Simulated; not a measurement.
# What DFT gives for LuAl$_{2}$Si$_{2}$

```
Al Lu Si
1.0
     4.04014    0.00000    0.00000
    -2.02007    3.49886    0.00000
     0.00000    0.00000    6.42440
Al Lu Si
2 1 2
Direct
  0.33330 0.66670 0.64150
  0.66670 0.33330 0.35850
  0.00000 0.00000 0.00000
  0.33330 0.66670 0.25137
  0.66670 0.33330 0.74863
```

Method: PBE, no spin polarisation; PAW, plane waves to 420 eV, 10×10×5 Γ-centred mesh, fermi-dirac occupations (width 0.1 eV), atoms fixed.

Task: Is the cell too large or too small?

Result: The pressure is 6.6 GPa (compression positive), so with the atoms held at these fractions the cell would first expand. The principal stresses 4.1, 7.8, 7.8 GPa differ, so its shape would change too.

Task: Where is the largest force?

Result: The largest is on Si4 (and as large on other atoms): 0.14 eV/Å, components (0.00, 0.00, -0.14). It makes 106° with the line to a nearest neighbour, Al2 at 2.43 Å.

Task: What is the formation energy?

Result: -0.29 eV an atom against the elements' usual phases (free molecules for gases, crystals otherwise, with no correction for O₂ or N₂), so it is bound against them; other compounds may still compete. Relaxing would lower it.

Task: What happens at the Fermi level?

Result: It is a metal, with about 1.5 states/eV a cell as the mean within 0.25 eV of the Fermi level, mostly Lu d (45 %), Al p (18 %) and Si p (14 %).

Origin: a known structure type with other elements, at an estimated volume, so it need not be a known compound.

Time and hardware: the run behind this (5 atoms in its input) took 53 s (wall time) on one thread (processor not recorded). The program was a development build.
